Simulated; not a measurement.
NbSiO:
```yaml
crystal:
  lattice:
    - [3.28218, 0.00000, 0.00000]
    - [0.00000, 3.28218, 0.00000]
    - [0.00000, 0.00000, 6.94003]
  atoms:
    - { symbol: Nb, position: [0.00000, 0.50000, 0.70155] }
    - { symbol: Nb, position: [0.50000, 0.00000, 0.29845] }
    - { symbol: Si, position: [0.00000, 0.00000, 0.00000] }
    - { symbol: Si, position: [0.50000, 0.50000, 0.00000] }
    - { symbol: O, position: [0.50000, 0.00000, 0.60885] }
    - { symbol: O, position: [0.00000, 0.50000, 0.39115] }
```

Relaxed with PBE. Special points in fractions of this cell's reciprocal vectors: Γ (0.000, 0.000, 0.000); X (0.000, 0.500, 0.000); M (0.500, 0.500, 0.000); Z (0.000, 0.000, 0.500); R (0.000, 0.500, 0.500); A (0.500, 0.500, 0.500).

**Question.** List the band energies nearest the Fermi level at these points for PBE in a plane-wave PAW code.

**Answer.** In eV from the Fermi level; about four levels below and three above (degenerate sets whole), none deeper than 8.9 eV; points with the same levels are listed once.

```tsv
k	below	above
Γ	-2.55 -1.00 0.00 0.00	0.51 0.84 1.19
X	-1.27 -1.27 -0.60 -0.60	2.23 2.23 2.26 2.26
M	-4.52 -4.52 -3.06 -3.06	1.14 1.14 1.97 1.97
Z	-3.43 -3.25 -3.25 -0.11	0.20 0.20 0.21
R	-0.95 -0.95 -0.24 -0.24	1.30 1.30 1.89 1.89
A	-3.10 -3.10 -0.04 -0.04	1.92 1.92 2.19 2.19
```

Space group P4/nmm. The start of the workflow was typed in or built on a structure type; neither database checked (COD, Materials Project) lists it. Its standing as an ambient phase is unchecked. Symmetry was held in the PBE relaxation; whether a distortion lowers the energy is not shown. The workflow began spin-polarised and lost its moments. Spin–orbit coupling is left out wherever it is not named.

Potentials: the earlier of the program's two PAW sets.
